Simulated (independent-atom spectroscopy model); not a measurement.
Calculated thin-foil intensities (RBEB ionisation, xraylib yields and rates) for an ideal detector. Only a fixed set of main lines is modelled (Kα, Kβ; from Sc Lℓ, Lη, Lα, Lβ1-4,6,15, Lγ1-3; from Gd Mα and Mβ, which are rough), and Siegbahn partners within 80 eV are merged at their weighted mean. Lines under 0.5 % are left out. Conditions: 100 keV beam, spectrum up to 20 keV.

**Question.** Every element of the compound shows at least one peak. Which elements are present, and in what ratio?

```tsv
energy (keV)	relative intensity
0.525	100.0
3.045	1.9
3.272	0.61
3.443	50.2
3.663	21.2
3.734	8.8
3.905	5.9
4.132	2.6
4.376	1.7
4.633	1.9
5.146	0.56
5.228	47.1
5.722	20.5
5.723	3.1
5.829	4.6
6.090	7.8
6.604	3.5
6.894	1.8
```

In this model the signal per atom, relative to the largest, is 0.569 for the peak at 0.525, 1.00 for the peak at 3.443, 0.938 for the peak at 5.228.

**Answer.** Nd₂Sn₂O₇. Assignments: 0.525 O Kα1,2, 3.045 Sn Lℓ, 3.272 Sn Lη, 3.443 Sn Lα1,2, 3.663 Sn Lβ1, 3.734 Sn Lβ3,4, 3.905 Sn Lβ2,15, 4.132 Sn Lγ1, 4.376 Sn Lγ2,3, 4.633 Nd Lℓ, 5.146 Nd Lη, 5.228 Nd Lα1,2, 5.722 Nd Lβ1, 5.723 Nd Lβ4, 5.829 Nd Lβ3, 6.090 Nd Lβ2,15, 6.604 Nd Lγ1, 6.894 Nd Lγ2,3. Intensity over signal per atom gives O 100.0/0.569 ≈ 180, Sn 50.2/1.00 ≈ 50, Nd 47.1/0.938 ≈ 50, in the ratio 7 : 2 : 2.
